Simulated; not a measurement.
With PBE (plane waves, PAW), C in the cubic phase (Fd-3m; C on 8b, C on 32e) relaxes to a = 9.634 Å. C on 8b has 4 nearest neighbours from 1.48 Å (tetrahedral).

It is gapped at this level: 4.67 eV (smallest direct gap 4.69 eV). The valence maximum lies on the Γ–L line, 96 % of the way from Γ and the conduction minimum on the K–Γ line, 11 % of the way from K (12 equivalent valleys). The electron mass is 1.3, 3.4, 8.9 mₑ (principal values).

An equation-of-state fit gives a bulk modulus of 83.7 GPa.

The start of the workflow was typed in or built on a structure type. Its sites differ from those of the usual phase in this space group: another stacking or structure type. Symmetry was held in the PBE relaxation; its stability against distortions is not shown here.

Potentials: the later of the program's two PAW sets.
